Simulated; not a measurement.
fluorite-structured RaBr2: what the numbers say

Method: PBE, scalar-relativistic; no spin polarisation; PAW, 600 eV, Γ-centred 6×6×6 mesh, 0.05 eV Gaussian smearing; PAW files: the program's generated set soft_2.

This is a trial structure made by placing the elements on a prototype's sites, so it needn't be the stable form.

The relaxed structure (symmetry read at 0.01 Å). It takes space group Fm-3m (No. 225, cubic). The conventional cell has a = 7.946 Å, b = 7.946 Å, c = 7.946 Å, α = 90.00°, β = 90.00°, γ = 90.00°. Ra (site symmetry m-3m) is surrounded by 8 Br at 3.44 Å. Br (site symmetry -43m) is surrounded by 4 Ra at 3.44 Å. (Shells end 15 % past the nearest neighbour.)

Q: Should it be a metal or an insulator?

A: Formal charges Ra²⁺, Br⁻ balance and leave closed shells on every ion, so a band insulator is expected, and the gap is 4.24 eV.

Q: What kind of gap is it?

A: It is indirect: 4.24 eV, against 4.37 eV for the smallest direct gap. Within 0.6 eV of the edges the projected states are 99 % Br 4p at the top of the valence band and 77 % Ra 7s at the bottom of the conduction band. Crossing the gap moves an electron from the anion's filled p shell to the metal's empty orbitals, as in ionic insulators.

Q: What fixes the bond lengths?

A: Shannon's ionic radii give a check on the bond lengths: Ra²⁺ with 8 neighbours 1.48 Å + Br⁻ 1.96 Å (six-fold value) = 3.44 Å against a computed mean of 3.44 Å. Sums and bonds agree within 3 %, so ion sizes set the bond lengths.

Q: How ionic is it?

A: Bader charges against formal ones: Ra +1.59 (+2), Br −0.79 (−1). The cations give up 79 % of the formal charge; Bader charges stay under formal ones because the anions' density reaches into the cations' basins.

Q: How stiff is it, in energy terms?

A: B0·V0 = 22.6 GPa × 41.81 Å³ = 5.90 eV/atom sets the scale: near the minimum ΔE ≈ ½ B0 V0 x², with x = V/V0 − 1, and a pressure of 0.23 GPa squeezes the volume by about 1 %. At the ends of the curve: x = −5.5 % predicts 9.0 meV/atom and the run gives 10.0; x = +10.0 % predicts 29.4 meV/atom and the run gives 24.6. The lopsidedness is anharmonic: atoms resist being pushed together more than being pulled apart.

Q: Which Debye temperature follows from the elastic moduli?

A: K = 23 GPa and G = 8.5 GPa (Hill). With a density of 5.108 g/cm³ (mean mass 128.6 u, 41.81 Å³/atom), K = 22.62 and G = 8.52 GPa from the unrounded constants, v_l = √((K + 4G/3)/ρ) = 2580 m/s and v_t = √(G/ρ) = 1290 m/s. The mean [(1/v_l³ + 2/v_t³)/3]^(−1/3) is 1450 m/s, and θ_D = (ħ/k_B)(6π²/V)^(1/3) v_m ≈ 124 K, with V the volume an atom.

All results together:

| Item | Value |
| --- | --- |
| Volume | 41.81 Å³/atom |
| Band gap | 4.24 eV |
| Smallest direct gap | 4.37 eV |
| Bader charges | Ra 1.59; Br -0.79 e |
| Formation energy from the elements (0 K, uncorrected) | -2.21 eV/atom |
| Bulk modulus (Birch–Murnaghan) | 23 GPa |
| Pressure derivative B0′ | 4.7 |
| Shear modulus (Hill) | 8.5 GPa |
| Young's modulus | 23 GPa |
| Poisson's ratio | 0.33 |
| Elastically stable | yes |

Semilocal functionals underestimate band gaps, commonly by a third or more. For elements this heavy, spin–orbit coupling would shift levels and gaps; it isn't included here.

Wall time of the runs with 3 atoms in the input, where recorded: PBE single point (8 runs), 2.5 to 18 s each; PBE elastic-constant run, 45 s. They ran on 2 threads (processor not recorded). Launch command: `dft run input.yaml --threads 2 --pin off --max-ram 3072MiB --backend cpu --events-out ev --progress --plain --runs-dir out`. Each time covers all that its run computed. The program was a development build.
